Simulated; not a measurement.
**Pressure against volume: TlBi**

```
CELL_PARAMETERS angstrom
3.99171 0.00000 0.00000
0.00000 3.99171 0.00000
0.00000 0.00000 3.99171
ATOMIC_POSITIONS crystal
Tl 0.00000 0.00000 0.00000
Bi 0.50000 0.50000 0.50000
```

The cell is the one relaxed in the Materials Project (mp-30083), not relaxed further here; entries there can be hypothetical.

Spin–orbit coupling is left out, though it moves levels of the heavy atoms by tenths of an eV or more.

All numbers are computed: DFT, LDA, all-electron LAPW, scalar-relativistic; DFT, LDA, PAW with the program's default frozen-core files, scalar-relativistic.

For LAPW: a Γ-centred 10×10×10 k mesh, Fermi–Dirac smearing of 0.08 eV, basis error target 0.25 meV/atom, no spin polarisation. PAW takes a cutoff of 420 eV at this cell (files made with PBE, cores remade for this functional). The runs share mesh, smearing and spin set-up. Plane-wave (PAW) pressures include the program's estimate of the Pulay term.

The cell above is scaled evenly, with fractional coordinates and shape held.

| V/V(cell) | V (Å³/atom) | P, LAPW (GPa) | P, PAW (GPa) | free energy over the lowest listed, PAW (meV/atom) |
| --- | --- | --- | --- | --- |
| 0.9500 | 30.211 | -2.51 | -2.52 | 0.0 |
| 0.9750 | 31.006 | -3.40 | -3.41 | 14.8 |
| 1.0000 | 31.801 | -4.15 | -4.16 | 33.6 |
| 1.0250 | 32.596 | -4.78 | -4.79 | 55.9 |
| 1.0500 | 33.391 | ? | ? | ? |

Question: Fill in the row V/V(cell) = 1.0500.

Answer: P, LAPW (GPa) = -5.31, P, PAW (GPa) = -5.32, free energy over the lowest listed, PAW (meV/atom) = 81.0.

Cost: 10 timed runs behind this (inputs of 2 atoms) took 8.1 to 48 s of wall time each (median 22 s), on one thread of Arm Neoverse V2. Launch command: `dft run input.yaml --threads 1 --pin off --max-ram 2048MiB --backend cpu --events-out ev --progress --plain --runs-dir out`. The hosts were shared, and the program was a development build.
